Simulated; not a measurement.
Given:

TeMo (CsCl type, Pm-3m), a = 3.2951 Å, b = 3.2951 Å, c = 3.2951 Å, α = 90.00°, β = 90.00°, γ = 90.00°.

This is the PBEsol-relaxed structure.

Question: All from the unnamed program at the PBEsol level (PAW), unless another level is named. Give the Hill bulk and shear moduli.

Answer: 174 and 113 GPa.

Question: What about the highest zone-centre frequency?

Answer: 147 cm⁻¹.

Question: Predict the elastic constants (relaxed ions, GPa).

Answer: C11 = 341, C12 = 90.4, C44 = 106.

The start of the workflow was typed in or built on a structure type; neither database checked (COD, Materials Project) lists it. Whether it is the stable phase at ambient conditions was not checked. The PBEsol relaxation kept the symmetry of its start; of distortions, only those at the zone centre were tested. No spin polarisation was allowed. Its formation energy is positive at this level, so the cell may be metastable or incomplete. As this level gives no gap, shear constants depend on the k-mesh and smearing (Fermi–Dirac, 0.1 eV here). As this level gives no gap, phonon frequencies hold no LO–TO term and depend on the k-mesh and smearing (Fermi–Dirac, 0.1 eV here). Scalar-relativistic: spin–orbit coupling is off unless named, which matters more the heavier the elements.

Potentials: the earlier of the program's two PAW sets. The files were generated under PBE; for other functionals the program regenerates the frozen cores, and for LDA and PBEsol the local potential too.
